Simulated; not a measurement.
YP:
```
CELL_PARAMETERS angstrom
      0.00000     2.83514     2.83514
      2.83514     0.00000     2.83514
      2.83514     2.83514     0.00000
ATOMIC_POSITIONS crystal
  Y  0.00000 0.00000 0.00000
  P  0.50000 0.50000 0.50000
```

Relaxed with PBE. Special points in fractions of this cell's reciprocal vectors: Γ (0.000, 0.000, 0.000); X (0.500, 0.000, 0.500); U (0.625, 0.250, 0.625); K (0.375, 0.375, 0.750); L (0.500, 0.500, 0.500); W (0.500, 0.250, 0.750).

Task: List the band energies nearest the Fermi level at these points for the unnamed program at the PBE level (PAW).

Result: In eV from the Fermi level; about four levels below and three above (degenerate sets whole), none deeper than 8.9 eV; points with the same levels are listed once.

| k | below | above |
|---|---|---|
| Γ | – | 0.36 0.36 0.36 |
| X | -2.65 -0.71 -0.71 -0.46 | 3.29 4.52 4.97 4.97 |
| U | -2.64 -2.51 -1.44 | 1.42 4.39 4.71 |
| L | -8.76 -4.26 -2.04 -2.04 | 3.94 4.15 4.15 |
| W | -2.31 -2.31 -2.28 | 2.90 2.90 4.03 |

Space group Fm-3m (rock salt). The first step of the workflow began from a Materials Project structure, measured or hypothetical; the Crystallography Open Database files this formula in space group No. 225, but the cells were not matched. Its standing as an ambient phase is unchecked. Symmetry was held in the PBE relaxation; of distortions, only those at the zone centre were tested. No spin polarisation was allowed. Spin–orbit coupling is left out wherever it is not named.

Potentials: the later of the program's two PAW sets.
